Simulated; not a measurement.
## CaS (Fm-3m), clamped-ion strain scan

Method: DFT PBEsol, scalar-relativistic, plane waves, PAW. Cutoff 420 eV, Γ-centred 8×8×8 k-points, Gaussian smearing of 0.05 eV. No spin polarisation. Energies are free energies at this smearing, counted from the undisturbed cell; pressure is positive in compression.

The starting cell (as given, not relaxed at this level; it stands at -1.6 GPa):

```
Ca S
1.0
     0.00000    2.84300    2.84300
     2.84300    0.00000    2.84300
     2.84300    2.84300    0.00000
Ca S
1 1
Cartesian
  0.0000 0.0000 0.0000
  2.8430 2.8430 2.8430
```

The cell is strained by ε times the Voigt pattern (1, 0, 0, 0, 0, 0) (xx, yy, zz, yz, xz, xy; engineering shear) with fractional coordinates fixed.

| ε | ΔE (meV/atom) | stress summed along the pattern (GPa, tension positive) | pressure (GPa) | gap on the mesh (eV) |
| --- | --- | --- | --- | --- |
| -0.0600 | 27.0 | -9.24 | 2.9 | 1.97 |
| -0.0450 | 11.0 | -5.74 | 1.5 | 2.05 |
| -0.0300 | 1.9 | -2.81 | 0.3 | 2.12 |
| -0.0150 | -1.4 | -0.38 | -0.7 | 2.18 |
| 0.0000 | 0.0 | 1.63 | -1.6 | 2.23 |
| 0.0150 | 5.3 | 3.28 | -2.4 | 2.26 |
| 0.0300 | 13.9 | 4.62 | -3.0 | 2.29 |
| 0.0450 | 25.0 | 5.70 | -3.6 | 2.32 |
| 0.0525 | 31.4 | 6.15 | -3.8 | 2.33 |
| 0.0600 | 38.3 | 6.55 | -4.1 | 2.35 |

Cost: 10 runs of about 0.57 core-minutes in all, on Arm Neoverse N1 (shared hosts).